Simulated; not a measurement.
LaB (rock salt), relaxed and computed with several functionals (plane waves, PAW).

| functional | a (Å) | ΔH_f (eV/atom) |
|---|---|---|
| PBE | ___ | ___ |
| r²SCAN | 5.688 | 0.53 |
| PBEsol | 5.575 | 0.62 |

Some entries are withheld; supply them.


- PBE, a (Å): 5.668
- PBE, ΔH_f (eV/atom): 0.58

Typed or built starts, not in the databases checked: LaB, rock salt. Unstable at this level: LaB, rock salt with r²SCAN; LaB, rock salt with PBEsol. All cells were relaxed under the symmetry of their starts (and spin orders); stability against distortions was not tested throughout. Scalar-relativistic: spin–orbit coupling is off unless named, which matters more the heavier the elements.

Potentials: the earlier of the program's two PAW sets. The files were generated under PBE; for other functionals the program regenerates the frozen cores, and for LDA and PBEsol the local potential too.

The program is a plane-wave DFT code.

Formation energies count from the lowest solids of the elements computed at the same level, not from gases.
